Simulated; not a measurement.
# ThAs in the PtS-type structure

Method: LDA, scalar-relativistic; no spin polarisation; PAW, 420 eV, 8×8×4 k-mesh, Gaussian smearing of 0.05 eV. The datasets are the program's generated set soft_2.

```
Th As
1.0
     4.17629    0.00000    0.00000
     0.00000    4.17629    0.00000
     0.00000    0.00000    7.66893
Th As
2 2
Direct
  0.00000 0.50000 0.00000
  0.50000 0.00000 0.50000
  0.00000 0.00000 0.25000
  0.00000 0.00000 0.75000
```

This is a trial structure; measured cells of the compound in the Crystallography Open Database are in space group Fm-3m (rock salt).

The cell is relaxed to zero pressure at this level.

The cell has space group P4_2/mmc (read at 0.01 Å). In it the stress is -0.01, -0.01, -0.12, 0.00, 0.00, 0.00 GPa, so the shape isn't fully relaxed, and the largest force component 0.000 eV/Å. Each change below starts from this cell, without further relaxation. Stress is in GPa, positive in compression, in the order xx, yy, zz, yz, xz, xy; energies are counted from the cell above and are free energies with the smearing's entropy, which match forces and stress in a metal.

Task: What happens when atom 1 (Th) is moved by 0.20 Å along x?

Result: The energy changes by -8.3 meV per cell, and the force on it along the shift is 0.078 eV/Å (−F/u = -0.39 eV/Å²). Stress: -0.11, -0.40, -0.30, 0.00, 0.00, 0.00.
| atom | Fx (eV/Å) | Fy | Fz |
| --- | --- | --- | --- |
| Th1 | 0.078 | 0.000 | 0.000 |
| Th2 | -0.031 | 0.000 | 0.000 |
| As3 | -0.024 | 0.000 | -0.070 |
| As4 | -0.024 | 0.000 | 0.070 |

Task: What stress follows from an engineering strain of 3 % in yz, atoms carried along?

Result: -0.01, 0.12, -0.02, -1.46, 0.00, 0.00 GPa; the energy changes by 18.3 meV per cell.
```tsv
atom	Fx (eV/Å)	Fy	Fz
Th1	0.000	0.000	0.000
Th2	0.000	0.000	0.000
As3	0.000	-0.347	0.030
As4	0.000	0.347	-0.030
```
The change of the stress over the strain gives a clamped-atom stiffness of about 49 GPa for this component.
In a harmonic crystal the energy would rise by V(½Cε² − σ₀ε), with σ₀ the stress of the unstrained cell, = 18.3 meV, which matches.

For elements this heavy, spin–orbit coupling would shift levels and gaps; it isn't included here. A displaced or strained copy of the relaxed cell lay 2.1 meV/atom lower, so the structure isn't a true minimum at this level, unless the mesh, which matters in a metal, makes it so.

Cost: 3 timed runs behind this (LDA single point; inputs of 4 atoms) took 13 to 30 s of wall time each, on 4 threads of Arm Neoverse N1. Launch command: `dft run input.yaml --threads 4 --pin off --max-ram 4096MiB --backend cpu --events-out ev --progress --plain --runs-dir out`. The hosts were shared, so the times are rough. The program was a development build.
